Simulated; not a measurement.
HfSiO$_{4}$ in space group I4_1/amd (No. 141; Hf on 4a, Si on 4b, O on 16h) at seven volumes, r²SCAN in a plane-wave PAW code, shape and atoms relaxed at each. One row is withheld.

| V (Å³/atom) | P (GPa) | gap on the k-mesh (eV) |
|---|---|---|
| 9.811 | ? | ? |
| 10.135 | 16.81 | 6.36 |
| 10.458 | 7.69 | 6.19 |
| 10.782 | -0.01 | 6.01 |
| 11.105 | -6.45 | 5.84 |
| 11.428 | -11.78 | 5.67 |
| 11.752 | -16.07 | 5.51 |

### Question
Fit the shown pressures and predict the withheld one.

### Answer
Third-order Birch–Murnaghan: P = (3/2)B₀(x^(7/2) − x^(5/2))[1 + (3/4)(B′ − 4)(x − 1)] with x = (V₀/V)^(2/3). Least squares on the six rows gives V₀ = 10.780 Å³/atom, B₀ = 233.0 GPa, B′ = 5.13. At V = 9.811, x = 1.0648 and P = 27.95 GPa. The run itself gave 27.57 GPa.

### Question
Do the same for the gap.

### Answer
A parabola in y = ln(V/V₀) gives E_g = 6.01 + (-5.7)y + (-1)y² eV; at y = -0.0942 that is 6.54 eV. The run gave 6.54 eV.

The r²SCAN relaxation kept the symmetry of its start. No spin polarisation was allowed. Scalar-relativistic: spin–orbit coupling is off unless named, which matters more the heavier the elements.

Potentials: the earlier of the program's two PAW sets. The files were generated under PBE; for other functionals the program regenerates the frozen cores, and for LDA and PBEsol the local potential too.
